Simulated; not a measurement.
CdSe (zinc blende, space group No. 216) under volume change, r²SCAN (plane waves, PAW), scaled uniformly.

```csv
V (Å³/atom),E − E(relaxed) (meV/atom),P (GPa),gap on the k-mesh (eV)
26.244,44.9,6.04,1.25
27.109,18.8,3.68,1.18
27.975,4.5,1.69,1.11
28.840,0.0,0.01,1.04
29.705,(withheld),(withheld),(withheld)
30.570,(withheld),(withheld),(withheld)
31.435,32.0,-3.65,0.85
```

Task: Some entries are withheld; supply them.

Result: 
- 29.705, E − E(relaxed) (meV/atom): 3.9
- 29.705, P (GPa): -1.42
- 29.705, gap on the k-mesh (eV): 0.97
- 30.570, E − E(relaxed) (meV/atom): 14.9
- 30.570, P (GPa): -2.63
- 30.570, gap on the k-mesh (eV): 0.91

Task: What does a third-order Birch–Murnaghan fit give for V₀, B₀ and B′?

Result: V₀ = 28.84 Å³/atom, B₀ = 51.5 GPa, B′ = 4.6.

Task: How does the gap respond to pressure near equilibrium?

Result: dE_g/d ln V ≈ -2.2 eV, so dE_g/dP = −(dE_g/d ln V)/B₀ ≈ 43 meV/GPa (for the gap sampled on this mesh).

Space group F-43m (zinc blende). The r²SCAN relaxation kept the symmetry of its start; phonons on a q-mesh show no instability. Spin–orbit coupling is left out wherever it is not named.

Potentials: the later of the program's two PAW sets.
